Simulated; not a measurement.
HfSi₂ in space group Cmcm (No. 63; Si on 4c, Si on 4c, Hf on 4c) at seven volumes, plane-wave PAW r²SCAN, shape and atoms relaxed at each. One row is withheld.

| V (Å³/atom) | P (GPa) |
|---|---|
| 14.728 | 15.00 |
| 15.213 | ? |
| 15.699 | 4.31 |
| 16.184 | 0.00 |
| 16.670 | -3.73 |
| 17.155 | -6.92 |
| 17.641 | -9.63 |

Task: Fit the shown pressures and predict the withheld one.

Result: P = (3/2)B₀(x^(7/2) − x^(5/2))[1 + (3/4)(B′ − 4)(x − 1)] with x = (V₀/V)^(2/3). Least squares on the six rows gives V₀ = 16.184 Å³/atom, B₀ = 133 GPa, B′ = 3.90. At V = 15.213, x = 1.0421 and P = 9.28 GPa. The run itself gave 9.32 GPa.

The cell was relaxed with r²SCAN under the symmetry of its start. No spin polarisation was allowed. Scalar-relativistic: spin–orbit coupling is off unless named, which matters more the heavier the elements.

Potentials: the later of the program's two PAW sets.
